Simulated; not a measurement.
Al$_{2}$ZnTe$_{4}$:
```
CELL_PARAMETERS angstrom
     -3.02139     3.02139     5.95217
      3.02139    -3.02139     5.95217
      3.02139     3.02139    -5.95217
ATOMIC_POSITIONS crystal
  Al 0.25000 0.75000 0.50000
  Al 0.50000 0.50000 0.00000
  Zn 0.00000 0.00000 0.00000
  Te 0.62705 0.13113 0.02175
  Te 0.86887 0.89062 0.49592
  Te 0.10938 0.60530 0.97825
  Te 0.39470 0.37295 0.50408
```

Relaxed with r²SCAN.

**Question.** Give charges and volumes of the independent atoms from Bader basins, r²SCAN (plane waves, PAW).

**Answer.** 

```json
[
 {"atom": "Al1", "Bader charge (e)": "+1.98", "Bader volume (Å³)": "8.6"},
 {"atom": "Al2", "Bader charge (e)": "+1.98", "Bader volume (Å³)": "8.7"},
 {"atom": "Zn3", "Bader charge (e)": "+0.60", "Bader volume (Å³)": "17.2"},
 {"atom": "Te4", "Bader charge (e)": "-1.14", "Bader volume (Å³)": "45.7"}
]
```

Space group I-4. The workflow started from a Materials Project entry (that database holds measured and hypothetical structures alike); the Crystallography Open Database files this formula in space group No. 82, but the cells were not matched. Whether it is the stable phase at ambient conditions was not checked. The r²SCAN relaxation kept the symmetry of its start; whether a distortion lowers the energy is not shown. Scalar-relativistic: spin–orbit coupling is off unless named, which matters more the heavier the elements.

Potentials: the later of the program's two PAW sets.
